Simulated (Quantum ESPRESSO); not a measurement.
How field gradients follow strain in Ba2ZnWO6 (Fm-3m)

```
Ba2WZnO6
1.0
    0.00000     4.13025     4.13025
    4.13025     0.00000     4.13025
    4.13025     4.13025     0.00000
Ba Zn W O
2 1 1 6
Direct
  0.75000   0.75000   0.75000
  0.25000   0.25000   0.25000
  0.50000   0.50000   0.50000
  0.00000   0.00000   0.00000
  0.76234   0.23766   0.76234
  0.23766   0.76234   0.23766
  0.76234   0.23766   0.23766
  0.23766   0.76234   0.76234
  0.76234   0.76234   0.23766
  0.23766   0.23766   0.76234
```
The cell comes from the Materials Project (a computed structure). It is Ba2ZnWO6 in Fm-3m; whether this form has been observed was not checked. Stability against distortions was not tested. Forces on the atoms reach 0.47 eV/Å at this level. The run has no spin polarisation.

Isotropic strain: all lattice vectors are scaled together, so the volume changes by about three times as much; fractional positions kept.

Method: field gradients by a PBE PAW density (pw.x of a modified build of Quantum ESPRESSO, JTH datasets) with the all-electron reconstruction of Petrilli and co-workers, 22.5 Ha, k-mesh 5×5×5 through Γ. Values are those of the named site's first atom. Cores are frozen. Against all-electron runs on small test molecules, this scheme's |Vzz| missed by +4 % on Zn, −2 to +6 % on O. Ba, W had no test against all-electron runs. Spin–orbit coupling is left out, a limit on Ba, W. Static lattice: thermal averaging is not included.

```json
[
 {"lattice scale factor": "0.98", "Vzz O (a.u.)": "0.296"},
 {"lattice scale factor": "1", "Vzz O (a.u.)": "0.362"},
 {"lattice scale factor": "1.02", "Vzz O (a.u.)": "0.427"}
]
```
